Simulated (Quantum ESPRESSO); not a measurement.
# ScF3 (changed cell): field gradients at the nuclei

```
ScF3
1.0
    2.88541     1.66589     2.28452
   -2.88541     1.66589     2.28452
    0.00000    -3.33178     2.28452
Sc F
1 3
Cartesian
  0.00000   0.00000   0.00000
  1.44109  -2.49605   3.42679
  1.44109   2.49605   3.42679
 -2.88219   0.00000   3.42679
```
The cell was made here from a computed Materials Project entry: strained by -2 % along the unique axis and by +1 % across it, atoms relaxed (PBE without dispersion, pw.x of a modified build of Quantum ESPRESSO, symmetry kept). The parent is ScF3 in R32; whether this form has been observed was not checked. Stability against distortions was not tested. The run has no spin polarisation.

Convention: |Vzz| is the largest principal value, η_Q = (Vxx − Vyy)/Vzz, |C_Q| = |eQVzz/h|. Cores are frozen. Against all-electron runs on small test molecules, this scheme's |Vzz| missed by −11 % on Sc, −6 to +4 % (−29 % in KF) on F. The structure is static (0 K, no zero-point motion).

Quadrupole moments taken as inputs (sizes, barn, from the tables of PySCF and pymatgen): ⁴⁵Sc 0.22.

Q: What do the calculations give at each independent site (field gradients by a PBE PAW density (pw.x of Quantum ESPRESSO, JTH datasets) with the all-electron reconstruction of Petrilli and co-workers, 22.5 Ha, k-mesh 6×6×6 through Γ)?

A: 
```
site               site symmetry  Vzz (a.u.)   η_Q  ∣C_Q∣ (MHz)
-----------------  -------------  ----------  ----  -----------
Sc (atom 1)                   32       0.069  0.00  3.58 (⁴⁵Sc)
F (atoms 2, 3, 4)              2       0.635  0.02            –
```
